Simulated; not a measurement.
K₂HgO₂ in space group I4/mmm (No. 139; Hg on 2a, O on 4e, K on 4e) is relaxed with plane-wave PAW PBE. What lattice parameters of the conventional cell result?

a = 3.997 Å, c = 14.067 Å.

Give the free coordinates with the occupied sites.

In one choice of origin and axes:

| atom | site | symmetry | x | y | z |
|---|---|---|---|---|---|
| Hg | 2a | 4/mmm | 0.0000 | 0.0000 | 0.0000 |
| O | 4e | 4mm | 0.0000 | 0.0000 | 0.1411 |
| K | 4e | 4mm | 0.0000 | 0.0000 | 0.3310 |

Is it a metal or does it have a gap at this level?

A gap of 2.19 eV, direct.

The workflow started from an entry of the Crystallography Open Database (COD). Its standing as an ambient phase is unchecked. Symmetry was held in the PBE relaxation; its stability against distortions is not shown here. Scalar-relativistic: spin–orbit coupling is off unless named, which matters more the heavier the elements.

Potentials: the later of the program's two PAW sets.
